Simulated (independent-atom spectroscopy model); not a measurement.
# Sm₃ReO₇: photoelectron survey

Material: Sm₃ReO₇, density 8.143 g/cm³ (from a DFT-relaxed cell). Simulated survey. Each area is atoms × Dirac-Hartree-Slater cross section × dipole angular factor (unpolarised light) × TPP-2M mean free path, with flat transmission and tabulated elemental binding energies, so there are no chemical shifts. The TPP-2M gap parameter is set to 0, which shortens the paths if the solid is an insulator. Listed are full shells bound by more than 14 eV, with kinetic energy above 150 eV and area above 1 % of the strongest (a doublet is listed only if both partners pass the cuts on binding and kinetic energy, and then whole if its stronger partner passes 1 %); Auger lines and the 2s levels of N, O and F are left out, and shallow levels are bands in real solids.

Input settings:

```yaml
task: "xps"
elements: ["Sm", "Re", "O"]
counts: [3, 1, 7]
density: 8.143   # g/cm^3
photon_energy: 1253.6   # eV
source_analyser_angle: 45   # deg
valence_electrons: 76
tpp_gap_parameter: 0.0   # eV
```

Conditions: photon energy 1253.6 eV, 45° between source and analyser.

```csv
binding energy (eV),assignment,relative intensity
21.3,Sm 5p,7.6
34.6,Re 5p3/2,2.9
37.4,Sm 5s,2.5
40.5,Re 4f7/2,28.9
42.9,Re 4f5/2,22.7
45.6,Re 5p1/2,1.2
83.0,Re 5s,1.2
129.0,Sm 4d,100.0
247.4,Sm 4p3/2,31.6
260.5,Re 4d5/2,31.6
265.6,Sm 4p1/2,14.1
273.9,Re 4d3/2,21.7
347.2,Sm 4s,11.0
446.8,Re 4p3/2,13.4
518.7,Re 4p1/2,4.6
532.0,O 1s,52.9
625.4,Re 4s,3.6
```

Question: How do the shares of the listed intensity compare with the atomic fractions?

Answer: Sm: 47.4 % of the intensity, 27.3 % of the atoms; Re: 37.5 % of the intensity, 9.1 % of the atoms; O: 15.1 % of the intensity, 63.6 % of the atoms. Subshell cross sections and mean free paths differ from peak to peak.
